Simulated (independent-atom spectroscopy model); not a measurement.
Photon attenuation of PrNi₂B₂C

Material: PrNi₂B₂C, density 7.088 g/cm³ (from a DFT-relaxed cell). Mixture-rule values, computed from tabulated elemental coefficients (Elam et al. 2002): photoabsorption, coherent and incoherent scattering.

Input settings:

```yaml
task: "attenuation"
elements: ["Pr", "Ni", "B", "C"]
counts: [1, 2, 2, 1]
density: 7.088   # g/cm^3
photon_energy: [5, 10, 40, 80, 100, 101.0, 150, 194.0, 206.0, 300]   # keV
```

| hν (keV) | μ/ρ (cm²/g) | half-value layer (mm) | photo (%) | coherent (%) | incoherent (%) |
| --- | --- | --- | --- | --- | --- |
| 5 | 214.8 | 0.00455 | 98.2 | 1.8 | 0.0 |
| 10 | 190.8 | 0.00512 | 98.8 | 1.1 | 0.0 |
| 40 | 4.554 | 0.215 | 89.4 | 7.9 | 2.7 |
| 80 | 2.562 | 0.382 | 90.5 | 4.6 | 4.9 |
| 100 | 1.444 | 0.677 | 86.0 | 5.5 | 8.4 |
| 101 | 1.408 | 0.694 | 85.8 | 5.6 | 8.6 |
| 150 | 0.5467 | 1.79 | 72.2 | 7.1 | 20.8 |
| 194 | 0.3212 | 3.04 | 59.3 | 7.5 | 33.2 |
| 206 | 0.2873 | 3.40 | 55.9 | 7.5 | 36.6 |
| 300 | 0.1607 | 6.08 | 35.2 | 6.6 | 58.2 |
